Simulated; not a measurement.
Ge:
```cif
data_Ge8
_chemical_formula_sum 'Ge8'
_space_group_name_H-M_alt 'P 1'
_space_group_IT_number 1
_cell_length_a 4.00224
_cell_length_b 4.00224
_cell_length_c 13.14106
_cell_angle_alpha 90.000
_cell_angle_beta 90.000
_cell_angle_gamma 120.000
loop_
_space_group_symop_operation_xyz
  'x, y, z'
loop_
_atom_site_label
_atom_site_type_symbol
_atom_site_fract_x
_atom_site_fract_y
_atom_site_fract_z
_atom_site_occupancy
Ge1 Ge 0.00000 0.00000 0.40681 1
Ge2 Ge 0.00000 0.00000 0.59319 1
Ge3 Ge 0.00000 0.00000 0.90681 1
Ge4 Ge 0.00000 0.00000 0.09319 1
Ge5 Ge 0.33333 0.66667 0.34412 1
Ge6 Ge 0.66667 0.33333 0.65588 1
Ge7 Ge 0.66667 0.33333 0.84412 1
Ge8 Ge 0.33333 0.66667 0.15588 1
```

Relaxed with r²SCAN.

**Question.** Decompose the optical modes at the zone centre into irreducible representations, and say which are infrared and Raman allowed.

**Answer.** Point group 6/mmm: Γ_opt = 2A1g + A2u + 2B1g + 2B2u + 2E1g + E1u + 2E2g + 2E2u. Infrared: A2u, E1u. Raman: A1g, E1g, E2g.

**Question.** Assign frequencies (DFPT, DFT-r²SCAN with PAW potentials).

**Answer.** E2u 52, E2g 56, E1g 61, B1g 136, B2u 137, A2u 223, A1g 238, B2u 279, B1g 283, E1u 283, E2g 286, E2u 287, E1g 297, A1g 297 cm⁻¹.

Subscripts of B labels follow the axes of the standard setting.

Space group P6_3/mmc. The workflow started from a Materials Project entry (that database holds measured and hypothetical structures alike); the Crystallography Open Database copy checked does not list it. It is not the phase usual at ambient conditions (space group No. 227). The r²SCAN relaxation kept the symmetry of its start; of distortions, only those at the zone centre were tested.

Potentials: the earlier of the program's two PAW sets.
